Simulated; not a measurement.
Relaxed-ion elastic tensor of Eu (bcc (W type), Im-3m) in GPa (Voigt order), the unnamed program at the r²SCAN+D4 level (PAW); density 5.81 g/cm³, 43.42 Å³ per atom.

```
17.7  12.9  12.9   0.0   0.0   0.0
12.9  17.7  12.9   0.0   0.0   0.0
12.9  12.9  17.7   0.0   0.0   0.0
 0.0   0.0   0.0  12.9   0.0   0.0
 0.0   0.0   0.0   0.0  12.9   0.0
 0.0   0.0   0.0   0.0   0.0  12.9
```

### Question
Is the crystal mechanically stable?

### Answer
Yes: the smallest eigenvalue of C is 4.8 GPa.

### Question
Work out the Voigt, Reuss and Hill averages.

### Answer
K_V = 14.5, K_R = 14.5, K_H = 14.5; G_V = 8.7, G_R = 4.7, G_H = 6.7 GPa.

### Question
Give Young's modulus, Poisson's ratio, Pugh's ratio and the universal anisotropy index.

### Answer
E = 9KG/(3K + G) = 17.4 GPa; ν = 0.30; K/G = 2.17 (ductile by the Pugh limit of 1.75); A_U = 5G_V/G_R + K_V/K_R − 6 = 4.29.

### Question
Estimate the sound speeds and the Debye temperature.

### Answer
v_l = √((K + 4G/3)/ρ) = 2010 m/s, v_t = √(G/ρ) = 1070 m/s, mean 1200 m/s; Θ = (h/k)(3n/4πV)^(1/3) v_m = 101 K.

### Question
Give the Zener ratio and Young's modulus along [100], [110] and [111].

### Answer
A = 2C44/(C11 − C12) = 5.39; 1/E = S11 − 2(S11 − S12 − S44/2)Γ with Γ = 0, 1/4, 1/3 gives 6.8, 16.1, 29.8 GPa.

The cell was relaxed with r²SCAN+D4 under the symmetry of its start. Spin order of the final state: ferromagnetic, chosen from 3 collinear starts compared on coarse meshes (ties went to the first, and starts can fall back to one state), not a proven ground state. Textbook magnetic order: helical. The 4f shell is in the valence, and the state reached may lie above the lowest one. Other orbital occupations within this spin state were not tried. No Hubbard U is applied. The pairwise dispersion correction was not fitted to metals. As this level gives no gap, shear constants depend on the k-mesh and smearing (Fermi–Dirac, 0.1 eV here). Spin–orbit coupling is left out wherever it is not named.

Potentials: the earlier of the program's two PAW sets. The files were generated under PBE; for other functionals the program regenerates the frozen cores, and for LDA and PBEsol the local potential too.
